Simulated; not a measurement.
Given:

TaS₂:
Space group P-3m1 (No. 164); a = b = 3.2913 Å, c = 5.7237 Å, α = β = 90.00°, γ = 120.00°

| atom | site | symmetry | x | y | z |
|---|---|---|---|---|---|
| Ta | 1a | -3m. | 0.0000 | 0.0000 | 0.0000 |
| S | 2d | 3m. | 0.3333 | 0.6667 | 0.2685 |

This is the LDA-relaxed structure.

Problem. All from plane-wave PAW LDA, unless another level is named. Estimate the electronic character.

Solution. metallic (no gap).

Problem. What about the density of states at the Fermi level?

Solution. 0.48 states/eV per atom (mean over ±0.08 eV).

Problem. And the formation energy from the elements (no fitted shifts)?

Solution. -1.14 eV/atom.

This is a known high-temperature phase of the composition, computed here at zero pressure and temperature. Symmetry was held in the LDA relaxation; its stability against distortions is not shown here. No spin polarisation was allowed. A crystal of weakly bound layers computed without a dispersion correction: the cell and the soft elastic constants depend strongly on that. With an odd number of electrons in the cell and no spin polarisation, the count alone makes it a metal. The references are the lowest solids computed at this level, not always the standard phases. Spin–orbit coupling is left out wherever it is not named.

Potentials: the earlier of the program's two PAW sets. The files were generated under PBE; for other functionals the program regenerates the frozen cores, and for LDA and PBEsol the local potential too.
